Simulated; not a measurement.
A run. Input:

Input:
```yaml
crystal:
  lattice:
    - [0.0, 2.2915519849, 2.2915519849]
    - [2.2915519849, 0.0, 2.2915519849]
    - [2.2915519849, 2.2915519849, 0.0]
  atoms:
    - { symbol: Ce, position: [0.0, 0.0, 0.0] }
kpoints:
  mp_grid: { grid: [15, 15, 15] }
basis: { xc_grid: 2 }
hamiltonian:
  xc: pbesol
  pseudopotentials: { paw: { folder: ./paw }, kind: paw }
scf:
  occupations: { method: gaussian, width: 0.1 }
relax:
  f_tol: 0.01
  max_steps: 60
  cell: { stress_tol: 0.008 }
output: { eigenvalues: true }
```

Output (shortened):

```
Pseudopotential: Ce, paw, valence charge 12
Functional definition: PBEsol
Crystal: 1 atoms, lattice volume = 24.067 Å³
Basis set: ecut = 420 eV, 459 PW (Γ), exchange–correlation on 48×48×48 points (8 copies of the dense FFT grid, shifted against one another)
Bands: 16, of which v1, the nominal top of the filled ones, is band 6 counted from 1 (5 counted from 0)
Symmetry: 48 space group operations
Space group: Fm-3m (ITA 225), of the structure as read, at distance tolerance 2.9e-5 Å
k-points: 120 of 3375
SCF iter   1: F=—  HF=-6485.617497 eV  |F-HF|=—  |Δ(HF+E_count)|=         —  Δρ=1.01e-1  dr2=2.56e0  ethr=3.10e-3  ⟨swp⟩=5.4  Hψ=9910  notcnv=0
preconditioner: auto → none
SCF iter   2: F=—  HF=-6485.328217 eV  |F-HF|=—  |Δ(HF+E_count)|=   2.89e-1  Δρ=7.33e-2  dr2=1.35e0  ethr=3.10e-3  ⟨swp⟩=2.1  Hψ=3886  notcnv=0  defer=162
SCF iter   3: F=—  HF=-6485.061382 eV  |F-HF|=—  |Δ(HF+E_count)|=   2.67e-1  Δρ=1.21e-2  dr2=2.86e-2  ethr=3.10e-3  ⟨swp⟩=3.8  Hψ=4052  notcnv=0  defer=162
SCF iter   4: F=—  HF=-6485.057346 eV  |F-HF|=—  |Δ(HF+E_count)|=   4.04e-3  Δρ=1.71e-3  dr2=6.05e-4  ethr=2.38e-4  ⟨swp⟩=2.4  Hψ=3149  notcnv=0  defer=183
SCF iter   5: F=—  HF=-6485.057249 eV  |F-HF|=—  |Δ(HF+E_count)|=   9.77e-5  Δρ=7.29e-4  dr2=1.23e-4  ethr=5.04e-6  ⟨swp⟩=1.1  Hψ=1787  notcnv=0  defer=183
SCF iter   6: F=—  HF=-6485.057226 eV  |F-HF|=—  |Δ(HF+E_count)|=   2.23e-5  Δρ=7.21e-5  dr2=1.29e-6  ethr=1.02e-6  ⟨swp⟩=1.1  Hψ=1751  notcnv=0  defer=183
SCF iter   7: F=—  HF=-6485.057225 eV  |F-HF|=—  |Δ(HF+E_count)|=   8.12e-7  Δρ=1.89e-5  dr2=7.29e-8  ethr=8.33e-10  ⟨swp⟩=10.1  Hψ=10189  notcnv=0
SCF iter   8: F=-6485.057225 eV  HF=-6485.057225 eV  |F-HF|=2.64e-10  |Δ(HF+E_count)|=   1.15e-8  Δρ=1.78e-6  dr2=4.38e-10  ethr=6.07e-10  ⟨swp⟩=2.9  Hψ=5306  notcnv=0
SCF 1 converged in 8 iterations: F = -6485.057225 eV  dr2 = 4.38e-10
relax step   1: F+E_penalty+E_count = -6485.05722542 eV  Δ(F+E_penalty+E_count) = +0.000e0 eV  max|allowed force component| = 0.000e0 eV/Å  Δτ_max = 0.0000 Å  P = -0.226 GPa  Ω = 24.067 Å³  (8 SCF iters, dr2 threshold 1.00e-7 eV, accepted)
Crystal: 1 atoms, lattice volume = 23.952 Å³
iter 1 solved again at ethr=2.63e-6 eV; its pass at ethr=3.10e-3 eV (dr2=3.15e-4 eV) is discarded
SCF iter   1: F=—  HF=-6485.057362 eV  |F-HF|=—  |Δ(HF+E_count)|=         —  Δρ=1.10e-3  dr2=3.22e-4  ethr=2.63e-6  ⟨swp⟩=1.2  Hψ=10609  notcnv=0
preconditioner: auto → none
SCF iter   2: F=—  HF=-6485.057324 eV  |F-HF|=—  |Δ(HF+E_count)|=   3.83e-5  Δρ=5.81e-4  dr2=8.84e-5  ethr=2.63e-6  ⟨swp⟩=1.0  Hψ=1920  notcnv=0
SCF iter   3: F=—  HF=-6485.057309 eV  |F-HF|=—  |Δ(HF+E_count)|=   1.50e-5  Δρ=2.20e-5  dr2=3.98e-8  ethr=7.37e-7  ⟨swp⟩=1.1  Hψ=1932  notcnv=0
iter 4 did not close the SCF: its close was put off for the readings that it lacked (scf_convergence_deferred on its scf_iter line)
SCF iter   4: F=-6485.057309 eV  HF=-6485.057309 eV  |F-HF|=1.34e-10  |Δ(HF+E_count)|=   1.11e-7  Δρ=4.49e-6  dr2=1.22e-9  ethr=3.31e-10  ⟨swp⟩=2.1  Hψ=2719  notcnv=0
iter 5 did not close the SCF: its close was put off for the readings that it lacked (scf_convergence_deferred on its scf_iter line)
SCF iter   5: F=-6485.057309 eV  HF=-6485.057309 eV  |F-HF|=2.91e-11  |Δ(HF+E_count)|=  2.24e-10  Δρ=5.56e-7  dr2=2.96e-11  ethr=1.02e-11  ⟨swp⟩=2.4  Hψ=2578  notcnv=0
SCF iter   6: F=-6485.057309 eV  HF=-6485.057309 eV  |F-HF|=9.09e-13  |Δ(HF+E_count)|=  2.18e-11  Δρ=4.96e-8  dr2=6.31e-13  ethr=1.00e-12  ⟨swp⟩=1.6  Hψ=4602  notcnv=0
SCF 2 converged in 6 iterations: F = -6485.057309 eV  dr2 = 6.31e-13
relax step   2: F+E_penalty+E_count = -6485.05730916 eV  Δ(F+E_penalty+E_count) = -8.373e-5 eV  max|allowed force component| = 0.000e0 eV/Å  Δτ_max = 0.0000 Å  P = +0.007 GPa  Ω = 23.952 Å³  energy of the carried Pulay correction = +4.929e-6 eV  (6 SCF iters, …
Crystal: 1 atoms, lattice volume = 23.952 Å³
iter 1 solved again at ethr=4.69e-9 eV; its pass at ethr=3.10e-3 eV (dr2=5.63e-7 eV) is discarded
SCF iter   1: F=—  HF=-6485.057304 eV  |F-HF|=—  |Δ(HF+E_count)|=         —  Δρ=1.47e-6  dr2=1.01e-10  ethr=4.69e-9  ⟨swp⟩=4.0  Hψ=15486  notcnv=0
preconditioner: auto → none
SCF iter   2: F=—  HF=-6485.057303 eV  |F-HF|=—  |Δ(HF+E_count)|=   3.03e-7  Δρ=7.63e-7  dr2=2.69e-11  ethr=8.42e-13 (applied; sched 1.00e-12)  ⟨swp⟩=3.1  Hψ=3103  notcnv=0
SCF iter   3: F=—  HF=-6485.057303 eV  |F-HF|=—  |Δ(HF+E_count)|=  3.37e-11  Δρ=8.05e-8  dr2=1.97e-12  ethr=2.24e-13 (applied; sched 1.00e-12)  ⟨swp⟩=2.0  Hψ=2645  notcnv=0
SCF iter   4: F=—  HF=-6485.057303 eV  |F-HF|=—  |Δ(HF+E_count)|=  7.28e-12  Δρ=3.42e-8  dr2=3.26e-13  ethr=1.64e-14 (applied; sched 1.00e-12)  ⟨swp⟩=1.0  Hψ=1920  notcnv=0
iter 5 did not close the SCF: its close was put off for the readings that it lacked (scf_convergence_deferred on its scf_iter line)
SCF iter   5: F=-6485.057303 eV  HF=-6485.057303 eV  |F-HF|=1.82e-12  |Δ(HF+E_count)|=  9.09e-13  Δρ=3.12e-9  dr2=1.97e-15  ethr=2.72e-15 (applied; sched 1.00e-12)  ⟨swp⟩=1.7  Hψ=2102  notcnv=0
iter 6 did not close the SCF: its close was put off for the readings that it lacked (scf_convergence_deferred on its scf_iter line)
SCF iter   6: F=-6485.057303 eV  HF=-6485.057303 eV  |F-HF|=1.82e-12  |Δ(HF+E_count)|=  5.46e-12  Δρ=2.25e-10  dr2=7.62e-18  ethr=2.13e-15 (applied; sched 1.00e-12)  ⟨swp⟩=1.0  Hψ=1920  notcnv=0
iter 7 did not close the SCF: its close was put off for the readings that it lacked (scf_convergence_deferred on its scf_iter line)
SCF iter   7: F=-6485.057303 eV  HF=-6485.057303 eV  |F-HF|=9.09e-13  |Δ(HF+E_count)|=  3.64e-12  Δρ=2.56e-11  dr2=1.45e-19  ethr=2.13e-15 (applied; sched 1.00e-12)  ⟨swp⟩=1.0  Hψ=1920  notcnv=0
iter 8 did not close the SCF: its close was put off for the readings that it lacked (scf_convergence_deferred on its scf_iter line)
SCF iter   8: F=-6485.057303 eV  HF=-6485.057303 eV  |F-HF|=9.09e-13  |Δ(HF+E_count)|=  9.09e-13  Δρ=6.92e-12  dr2=0.0  ethr=2.13e-15 (applied; sched 1.00e-12)  ⟨swp⟩=1.0  Hψ=1920  notcnv=0
SCF iter   9: F=-6485.057303 eV  HF=-6485.057303 eV  |F-HF|=9.09e-13  |Δ(HF+E_count)|=  9.09e-13  Δρ=1.41e-12  dr2=0.0  ethr=1.00e-12  ⟨swp⟩=1.6  Hψ=4453  notcnv=0
SCF 3 converged in 9 iterations: F = -6485.057303 eV  dr2 = 0.0
relax step   3: F+E_penalty+E_count = -6485.05730346 eV  Δ(F+E_penalty+E_count) = +5.694e-6 eV  max|allowed force component| = 0.000e0 eV/Å  Δτ_max = 0.0000 Å  P = +0.007 GPa  Ω = 23.952 Å³  stress off target by 7.23e-3 GPa  SCF on the basis re-selected at …
basis re-selected at this cell: Δ(F+E_penalty+E_count) = +5.694e-6 eV, ΔP = +0.000 GPa vs the last step
SCF converged after 9 iterations
Stability not checked: this state was not tested for a lower state beside it, because too few of the mixer's solves of this state at the end of the SCF gave a …
Free energy (F): -6485.057303 eV
Harris-Foulkes:  -6485.057303 eV  (|F-HF|=9.09e-13)
Internal energy: -6485.048062 eV  (E = F + TS)
E sigma→0 (E₀):  -6485.052683 eV
Entropy (-TS):   -0.009241 eV (-9.241 meV/atom)
Fermi energy:    17.556045 eV
--- Per-component energies (eV) ---
  E_band       = 34.825428
  E_kinetic    = 238.943948
  E_local      = -268.726249  (includes V_loc(G=0)·N_el)
  E_nonlocal   = 112.518279
  E_hartree    = 106.873331
  E_xc         = -145.880990
  E_vxc        = -172.068088  (∫ρ·V_xc dr)
  E_paw        = -5490.178489  (= ΣΔE_a)
  E_vpaw       = -89.589123  (= ΣTr[D̂ρ^β])
  E_aug_tail   =  0.000000  (compensation charges beyond the density's cutoff)
  E_ewald      = -1038.823741
  E_core_change = 0.225850  (= ΣΔE_core)
  E_smearing   = -0.009241  (= −TS)
  E_closure    = 0.000000  (closes the sum)
  Σ components = -6485.057303   (vs F -6485.057303, Δ=0.00e0)
  [band-id]    e_kinetic+e_local+e_nonlocal+2·e_hartree+e_vxc+e_vpaw+e_augmentation_tail = 34.825428   (vs E_band 34.825428, Δ=-4.78e-10)
--- Forces (eV/Å), atoms counted from 1 ---
  atom   1  Ce     0.00000000     0.00000000     0.00000000
  max |Σ_I F_I| component: 0.0 eV/Å
--- Stress (GPa, compression-positive) ---
        0.007227       0.000000       0.000000
        0.000000       0.007227       0.000000
        0.000000       0.000000       0.007227
  P = ⅓ Tr σ = 0.0072 GPa (0.072 kbar)
--- Band table (eV; the first three rows and the last of 120) ---
  k-point 0: bands = ["-17.3568", "2.0226", "2.0226", "2.0226", "14.9341", "17.2315", "17.9538", "17.9538", "17.9538", "18.8459", "18.8459", "18.8459", "19.2266", "19.2266", "19.2266", "23.0810"]
  k-point 1: bands = ["-17.3276", "1.8237", "2.0011", "2.0011", "15.1680", "17.1564", "17.9314", "17.9614", "17.9614", "18.6629", "18.6629", "18.8471", "19.2650", "19.4938", "19.4938", "22.9857"]
  k-point 2: bands = ["-17.2435", "1.2919", "1.9409", "1.9409", "15.7071", "17.0533", "17.8672", "17.9845", "17.9845", "18.4499", "18.4499", "18.8505", "19.3919", "19.8899", "19.8899", "22.8267"]
  k-point 119: bands = ["-16.3615", "-0.5498", "-0.3968", "0.5868", "16.1377", "17.4370", "17.6795", "17.7548", "18.3152", "18.3453", "18.5962", "18.7464", "19.3143", "19.9289", "22.3241", "27.1566"]
--- Relaxed structure (2 steps of the walk, 2 accepted, 1 SCFs on fresh bases) ---
  F+E_penalty+E_count = -6485.05730346 eV   max|allowed force component| = 0.000e0 eV/Å   (the final SCF, on the basis selected at the relaxed cell)
  cell:  # Å, volume = 23.9522 Å³
    - [0.0, 2.287908804519606, 2.287908804519606]
    - [2.287908804519606, 0.0, 2.287908804519606]
    - [2.287908804519606, 2.287908804519606, 0.0]
  atoms:
    - { symbol: Ce, position: [0.0, 0.0, 0.0] }
```

Cost: about 10 core-seconds (a rough figure) on shared cores.

Symmetry was held in the PBEsol relaxation. The run is not spin-polarised. The 4f shell is in the valence. No Hubbard U is applied. Spin–orbit coupling is left out wherever it is not named.

Potentials: the earlier of the program's two PAW sets. The files were generated under PBE; for other functionals the program regenerates the frozen cores, and for LDA and PBEsol the local potential too.

The program is a plane-wave DFT code.
